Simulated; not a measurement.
Crystals of one structure type (zinc blende) and one family of elements, relaxed and computed with LDA (plane waves, PAW).

| crystal | V (Å³/atom) | B₀ by P(V) fit (GPa) |
|---|---|---|
| AlN | 10.23 | 210 |
| GaN | 11.06 | 202 |
| BiB | 19.80 | ? |
| AlP | 20.05 | 89.9 |

Problem. Fit a straight line to ln B₀ against ln V and predict the withheld value.

Solution. Least squares on the 3 shown rows: ln B₀ = -1.30 × ln V + (8.400), with a scatter of 3 %. For BiB this gives 91.7. The run itself gave 87.0, somewhat below the line. With two parameters fitted to three rows, the scatter understates how far a prediction can miss, so this difference alone doesn't show that BiB departs from the trend.

Constructed cells (a structure type filled with these elements, in neither database checked): BiB, zinc blende. All cells were relaxed under the symmetry of their starts (and spin orders); stability against distortions was not tested throughout. Spin–orbit coupling is left out wherever it is not named.

Potentials: the later of the program's two PAW sets.
